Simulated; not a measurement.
Bi₂Te₂S:
```yaml
crystal:
  lattice:
    - [9.29389, 2.18469, 0.00000]
    - [-9.29389, 2.18469, 0.00000]
    - [-1.02604, 0.00000, 4.24719]
  atoms:
    - { symbol: Bi, position: [0.86098, 0.13902, 0.86080] }
    - { symbol: Bi, position: [0.13902, 0.86098, 0.13920] }
    - { symbol: Te, position: [0.67542, 0.32458, 0.67562] }
    - { symbol: Te, position: [0.32458, 0.67542, 0.32438] }
    - { symbol: S, position: [0.00000, 0.00000, 0.00000] }
```

Relaxed with PBEsol. Special points in fractions of this cell's reciprocal vectors: Γ (0.000, 0.000, 0.000); C (0.265, 0.265, 0.000); C2 (-0.265, 0.735, 0.000); Y2 (-0.500, 0.500, 0.000); M2 (-0.500, 0.500, 0.500); D (-0.250, 0.750, 0.500); D2 (0.250, 0.250, 0.500); A (0.000, 0.000, 0.500); L2 (0.000, 0.500, 0.500); V2 (0.000, 0.500, 0.000).

List the band energies nearest the Fermi level at these points for PBEsol with spin–orbit coupling (plane waves, PAW).

In eV from the Fermi level; about four levels below and three above (degenerate sets whole), none deeper than 8.9 eV; points with the same levels are listed once.

| k | below | above |
|---|---|---|
| Γ | -0.49 -0.49 -0.23 -0.23 | 0.09 0.09 2.32 2.32 |
| C | -0.22 -0.22 -0.02 -0.02 | 0.85 0.85 1.10 1.10 |
| Y2 | -0.44 -0.44 -0.12 -0.12 | 0.69 0.69 2.87 2.87 |
| M2 | -0.14 -0.14 -0.08 -0.08 | 0.78 0.78 1.20 1.20 |
| D | -1.09 -1.09 -0.64 -0.64 | 1.86 1.86 2.94 2.94 |
| L2 | -1.04 -1.04 -0.56 -0.56 | 1.80 1.80 2.79 2.79 |

Space group I4/mmm. The workflow started from a Materials Project entry (that database holds measured and hypothetical structures alike); the Crystallography Open Database copy checked does not list it. COD files the formula under space group No. 166. Whether it is the stable phase at ambient conditions was not checked. The PBEsol relaxation kept the symmetry of its start. At this level the phase is dynamically unstable (imaginary phonons). Point labels and valley counts follow the cell and symmetry of the run, lower than the named group.

Potentials: the later of the program's two PAW sets.
